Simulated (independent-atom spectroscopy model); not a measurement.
## YAgTe₂: X-ray fluorescence

Material: YAgTe₂, density 6.268 g/cm³ (from a DFT-relaxed cell). Calculated with the Sherman equation for a thick sample under monochromatic light: primary fluorescence only, ideal detector. Only a fixed set of main lines is modelled (Kα, Kβ; from Sc Lℓ, Lη, Lα, Lβ1-4,6,15, Lγ1-3; from Gd Mα and Mβ, which are rough), and Siegbahn partners within 80 eV are merged at their weighted mean. Lines under 1 keV or 0.3 % are left out.

Input settings:

```yaml
task: "xrf"
elements: ["Y", "Ag", "Te"]
counts: [1, 1, 2]
density: 6.268   # g/cm^3
photon_energy: 30.0   # keV
incidence_angle: 45   # deg
take_off_angle: 45   # deg
```

Conditions: 30 keV photons, incidence 45°, take-off 45° from the surface.

```
energy (keV)  assignment  relative intensity  depth (μm)
       2.984    Ag Lα1,2                0.38         1.3
      14.933     Y Kα1,2                48.8          18
      16.734     Y Kβ1,3                 9.7          23
      17.013       Y Kβ2                 1.4          23
      21.990      Ag Kα2                52.3          27
      22.163      Ag Kα1               100.0          27
      24.932    Ag Kβ1,3                32.2          32
      25.456      Ag Kβ2                 5.6          33
```

The depth is the 1/e sampling depth of each line in this geometry.

No peak is listed for Te: its lines are not excited, lie outside the range or fall under the cut.
